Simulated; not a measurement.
Rb2TiCl6 (space group Fm-3m)

```xyz
9
Lattice="0.0000 4.9518 4.9518 4.9518 0.0000 4.9518 4.9518 4.9518 0.0000" Properties=species:S:1:pos:R:3 pbc="T T T"
Rb     2.4759     2.4759     2.4759
Rb     7.4277     7.4277     7.4277
Ti     0.0000     0.0000     0.0000
Cl     4.9518     4.9518     7.5668
Cl     4.9518     4.9518     2.3368
Cl     7.5668     4.9518     4.9518
Cl     2.3368     4.9518     4.9518
Cl     4.9518     7.5668     4.9518
Cl     4.9518     2.3368     4.9518
```

Equation-of-state scan: isotropic scaling of the cell above, V₀ being its volume. The atoms relax within the cell's symmetry.

Level of theory: PBEsol (plane waves to 420 eV, PAW, scalar-relativistic). k mesh 6×6×6 (Γ-centred), Fermi-Dirac smearing 0.05 eV. E stands for the smeared free energy. Compression counts positive. Rb2TiCl6 is run without spin polarisation. Rb2TiCl6 was relaxed with its symmetry unable to fall. The zero of ΔE is the relaxed starting cell.

```csv
V (Å³/atom),ΔE (meV/atom)
25.363,4.8
25.633,3.3
25.903,2.0
26.172,1.1
26.442,0.5
26.712,0.1
26.982,0.0
27.252,0.1
27.522,0.4
27.791,0.9
28.061,1.6
28.331,2.4
28.601,withheld
```

**Question.** Fit a third-order Birch-Murnaghan form (E₀, V₀, B₀, B₀′ free) to the given rows and predict ΔE at V = 28.601.

**Answer.** Least squares on the 12 given rows: ΔE = E₀ + (9V₀B₀/16)·y²·[2 + (B₀′ − 4)y], y = (V₀/V)^(2/3) − 1, with V₀ = 26.989 Å³/atom, B₀ = 13.30 GPa (160.2 GPa = 1 eV/Å³; the term in eV is multiplied by 1000), B₀′ = 7.31, E₀ = -0.01 meV/atom; root-mean-square residual 0.02 meV/atom. At 28.601 the fit gives 3.4 meV/atom; the calculation gives 3.4 meV/atom, the same to the digits shown. For the pressure the fit gives -0.62 GPa against the computed -0.63 GPa.

(A scan under strain: stresses follow from slopes of the energy per volume, elastic moduli from its curvatures.)
